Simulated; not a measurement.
Task: Free-standing sheets of SnS2, 1T layer and Ge3H, diamond (111) sheet of 3 bilayers layer are relaxed with PBE in a plane-wave PAW code. Aligned at the vacuum level, what band offsets and what type of junction result?

Result: SnS2: VBM -6.83, CBM -5.26 eV; Ge3H: VBM -4.50, CBM -4.15 eV. Valence offset 2.32 eV (Ge3H higher), conduction offset 1.11 eV (SnS2 lower): type III (broken gap).

Mismatch of the primitive lattice constants: 3.701 against 4.068 Å, 9.0 %.

Natural alignment of Kohn–Sham levels: no interface dipole, strain or quasiparticle shift.

All cells were relaxed under the symmetry of their starts (and spin orders); stability against distortions was not tested throughout. Spin–orbit coupling is left out wherever it is not named. Constructed layers (a layer type filled with these elements): Ge3H, diamond (111) sheet of 3 bilayers layer.

Potentials: the later of the program's two PAW sets.
